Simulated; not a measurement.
SrNiF₆:
```cif
data_F18Ni3Sr3
_chemical_formula_sum 'Sr3 Ni3 F18'
_space_group_name_H-M_alt 'R-3m :H'
_space_group_IT_number 166
_space_group_name_Hall '-R 3 2"'
_cell_length_a 6.94121
_cell_length_b 6.94121
_cell_length_c 6.48122
_cell_angle_alpha 90.000
_cell_angle_beta 90.000
_cell_angle_gamma 120.000
loop_
_atom_site_label
_atom_site_type_symbol
_atom_site_symmetry_multiplicity
_atom_site_Wyckoff_symbol
_atom_site_fract_x
_atom_site_fract_y
_atom_site_fract_z
_atom_site_occupancy
Sr1 Sr 3 b 0.00000 0.00000 0.50000 1
Ni1 Ni 3 a 0.00000 0.00000 0.00000 1
F1 F 18 h 0.11642 0.23284 0.16443 1
```
(The calculation used a cell of 8 atoms; values per cell refer to that cell.)

Relaxed at zero pressure with DFT-LDA with PAW potentials.

Task: The volume is lowered by 6 % and shape and atoms relax at that volume. What pressure results, and how do the axes share the change?

Result: 6.0 GPa; a -2.2 %, b -2.2 %, c -1.7 %; the energy rises by 12 meV/atom.

Task: The gap sampled on the k-mesh is 1.28 eV before. And after?

Result: 1.26 eV.

Task: Give the new structure.

Result: 
Space group R-3m, hexagonal axes (No. 166); a = b = 6.7860 Å, c = 6.3742 Å, α = β = 90.00°, γ = 120.00°

```csv
atom,site,symmetry,x,y,z
Sr,3b,-3m,0.0000,0.0000,0.5000
Ni,3a,-3m,0.0000,0.0000,0.0000
F,18h,.m,0.1184,0.2367,0.1659
```

The phase is kept; no other phase was compared at this pressure.

The workflow started from a Materials Project entry (that database holds measured and hypothetical structures alike); the Crystallography Open Database files this formula in space group No. 166, but the cells were not matched. Whether it is the stable phase at ambient conditions was not checked. The cell was relaxed with LDA under the symmetry of its start. At this level the phase is dynamically unstable (imaginary phonons). The run is not spin-polarised. No Hubbard U is applied. Spin–orbit coupling is left out wherever it is not named.

Potentials: the later of the program's two PAW sets.
